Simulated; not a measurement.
MnF2, relaxation

Input:

```yaml
crystal:
  lattice:
    - [4.830874, 0.0, 0.0]
    - [0.0, 4.830874, 0.0]
    - [0.0, 0.0, 3.298632]
  atoms:
    - { symbol: Mn, position: [0.0, 0.0, 0.0], spin: 4.5 }
    - { symbol: Mn, position: [0.5, 0.5, 0.5], spin: -4.5 }
    - { symbol: F, position: [0.302, 0.302, 0.0] }
    - { symbol: F, position: [0.198, 0.802, 0.5] }
    - { symbol: F, position: [0.698, 0.698, 0.0] }
    - { symbol: F, position: [0.802, 0.198, 0.5] }
kpoints:
  mp_grid: { grid: [5, 5, 7], shift: [0, 0, 0] }
magnetization:
  spin_polarized: true
scf:
  occupations: { method: fermi_dirac }
  lower_state_search: "off"
hamiltonian:
  pseudopotentials: { kind: paw }
  xc: pbe
  hubbard:
    projectors: all-electron-ortho-atomic
    sites: [{ species: Mn, l: d, u_eff: 5.33 }]
basis:
  ecutwfc: 420
  fft_grid_basis: typed
relax:
  max_steps: 60
  cell: { p_target: 20.0 }
output:
  forces: true
  stress: true
  eigenvalues: true
  bader: true
  populations: true
  elf: true
  write_potential: true
  volumetric_format: npy
  dos:
    e_range: [-12, 8]
    de: 0.05
    projected: { site_lists: { F: [F], Mn: [Mn] } }
  write_density: true
checkpoint:
  read: saved_state
```

The command:

```bash
dft run input.yaml --threads 2 --pin off --max-ram 4096MiB --backend cpu --events-out ev --progress --plain --runs-dir out
```

Origin of the cell: a known structure type with other elements, at an estimated volume, so it need not be a known compound.

The smearing width isn't typed, so it takes its default of 0.1 eV.

The saved state is a converged single point of the same cell, with its larger moments on Mn1 up, Mn2 down.

Steps («new basis» is an SCF on plane waves selected anew at the same cell):

```tsv
step	ΔH (meV/atom)	max force component (eV/Å)	P (GPa)	volume (Å³)	SCF iterations	step was
1	0.0	0.102	8.41	76.98	8	accepted
2	-41.7	0.014	17.96	71.90	7	accepted
3	-43.6	0.005	20.24	70.86	6	accepted
4	-43.5	0.003	20.03	70.94	4	accepted
5	-43.5	0.003	20.01	70.94	3	accepted
6	-41.1	0.003	19.54	70.94	7	new basis
7	-41.3	0.000	20.01	70.74	5	accepted
8	-41.2	0.000	19.99	70.74	6	new basis
```

The starting structure.

Space group P4_2/mnm (No. 136); the run's cell has a = 4.831 Å, b = 4.831 Å, c = 3.299 Å, α = 90.00°, β = 90.00°, γ = 90.00°. Shortest distances: F–Mn 2.06 Å, F–F 2.71 Å, Mn–Mn 3.30 Å.

The relaxed structure.

Space group P4_2/mnm (No. 136); the run's cell has a = 4.647 Å, b = 4.647 Å, c = 3.276 Å, α = 90.00°, β = 90.00°, γ = 90.00°. Shortest distances: F–Mn 2.01 Å, F–F 2.56 Å, Mn–Mn 3.28 Å.

```yaml
crystal:
  lattice:
    - [4.64695, 0.00000, 0.00000]
    - [0.00000, 4.64695, 0.00000]
    - [0.00000, 0.00000, 3.27567]
  atoms:
    - { symbol: Mn, position: [0.00000, 0.00000, 0.00000] }
    - { symbol: Mn, position: [0.50000, 0.50000, 0.50000] }
    - { symbol: F, position: [0.30549, 0.30549, 0.00000] }
    - { symbol: F, position: [0.19451, 0.80549, 0.50000] }
    - { symbol: F, position: [0.69451, 0.69451, 0.00000] }
    - { symbol: F, position: [0.80549, 0.19451, 0.50000] }
```

```
Enthalpy lowered by                                     : 41.2 meV/atom
Volume change                                           : -8.11 %
Final pressure                                          : 19.99 GPa
Relaxation steps listed                                 : 8
Site moments at the end (small spheres, which read low) : Mn1 +4.1, Mn2 -4.1 μB
Total moment                                            : 0.00 μB
```

Caveats: the magnetic state was chosen at the start cell and may not be the lowest after relaxing; the relaxation held the start's symmetry, so the end may be a saddle point.

It ran for 95 s on 2 threads of Intel(R) Xeon(R) Platinum 8259CL CPU @ 2.50GHz (Skylake/Cascade Lake), on a shared host, peak memory 0.62 GiB, from a saved density.
